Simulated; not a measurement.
PdS₂:
```
PdS2
1.0
    5.49230     0.00000     0.00000
    0.00000     5.58552     0.00000
    0.00000     0.00000     8.80809
Pd S
4 8
Cartesian
  2.74615   0.00000   4.40404
  0.00000   0.00000   0.00000
  0.00000   2.79276   4.40404
  2.74615   2.79276   0.00000
  3.32435   0.62270   0.62839
  2.16795   4.96282   8.17970
  4.91410   4.96282   5.03243
  0.57820   0.62270   3.77565
  0.57820   2.17006   8.17970
  4.91410   3.41546   0.62839
  2.16795   3.41546   3.77565
  3.32435   2.17006   5.03243
```

Relaxed with PBE. Special points in fractions of this cell's reciprocal vectors: Γ (0.000, 0.000, 0.000); X (0.500, 0.000, 0.000); S (0.500, 0.500, 0.000); Y (0.000, 0.500, 0.000); Z (0.000, 0.000, 0.500); U (0.500, 0.000, 0.500); R (0.500, 0.500, 0.500); T (0.000, 0.500, 0.500).

**Question.** List the band energies nearest the valence-band maximum at these points for plane-wave PAW PBE.

**Answer.** In eV from the valence-band maximum; about four levels below and three above (degenerate sets whole), none deeper than 8.9 eV; points with the same levels are listed once.

```tsv
k	below	above
Γ	-0.93 -0.90 -0.64 0.00	1.65 1.71 2.07 2.07
X	-0.49 -0.49 -0.41 -0.41	1.32 1.32 1.34 1.34
S	-0.98 -0.98 -0.98 -0.98	0.78 0.78 0.78 0.78
Y	-0.62 -0.62 -0.45 -0.45	1.40 1.40 1.41 1.41
Z	-1.09 -1.09 -0.39 -0.39	1.56 1.56 2.09 2.09
U	-0.55 -0.55 -0.55 -0.55	1.27 1.27 1.27 1.27
R	-1.25 -1.25 -1.25 -1.25	0.80 0.80 0.80 0.80
T	-0.69 -0.69 -0.69 -0.69	1.34 1.34 1.34 1.34
```

Space group Pbca. The first step of the workflow began from a Materials Project structure, measured or hypothetical; the Crystallography Open Database files this formula in space group No. 61, but the cells were not matched. Its standing as an ambient phase is unchecked. Symmetry was held in the PBE relaxation; its stability against distortions is not shown here. No spin polarisation was allowed. The volume lies over 15 % above that of the usual cell of this phase: another minimum, or an error of the functional. A crystal of weakly bound layers computed without a dispersion correction: the cell and the soft elastic constants depend strongly on that. Scalar-relativistic: spin–orbit coupling is off unless named, which matters more the heavier the elements.

Potentials: the later of the program's two PAW sets.
